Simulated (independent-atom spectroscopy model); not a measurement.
## X-ray reflectivity of Rh / SrTiO₃

Simulated: specular X-ray reflectivity by Parratt recursion with Névot-Croce roughness and Henke factors; no beam divergence or background; θ is the grazing angle of incidence, not 2θ. Photon energy 8047.8 eV; layers from the top.

| layer | density (g/cm³) | thickness (nm) | roughness of its top (nm) |
| --- | --- | --- | --- |
| Rh | 11.59 | 53 | 0.78 |
| SrTiO₃ | 5.12 | substrate | 0.47 |

| θ (°) | log₁₀ R |
| --- | --- |
| 0.07 | -0.01 |
| 0.09 | -0.01 |
| 0.11 | -0.02 |
| 0.13 | -0.02 |
| 0.15 | -0.03 |
| 0.17 | -0.03 |
| 0.19 | -0.03 |
| 0.21 | -0.04 |
| 0.23 | -0.04 |
| 0.25 | -0.05 |
| 0.27 | -0.05 |
| 0.29 | -0.06 |
| 0.31 | -0.07 |
| 0.33 | -0.08 |
| 0.35 | -0.09 |
| 0.37 | -0.10 |
| 0.39 | -0.12 |
| 0.41 | -0.14 |
| 0.43 | -0.18 |
| 0.45 | -0.26 |
| 0.47 | -0.44 |
| 0.49 | -0.68 |
| 0.51 | -0.83 |
| 0.53 | -1.04 |
| 0.55 | -1.09 |
| 0.57 | -1.36 |
| 0.59 | -1.30 |
| 0.61 | -1.49 |
| 0.63 | -1.66 |
| 0.65 | -1.54 |
| 0.67 | -1.82 |
| 0.69 | -1.94 |
| 0.71 | -1.76 |
| 0.73 | -2.02 |
| 0.75 | -2.27 |
| 0.77 | -2.00 |
| 0.79 | -2.13 |
| 0.81 | -2.58 |
| 0.83 | -2.30 |
| 0.85 | -2.22 |

The reflectivity stays below one half from 0.47° on. Away from its ends the grid shows 5 minima deeper than 0.02 in log₁₀ R, and log₁₀ R is -2.2 at 0.85°.
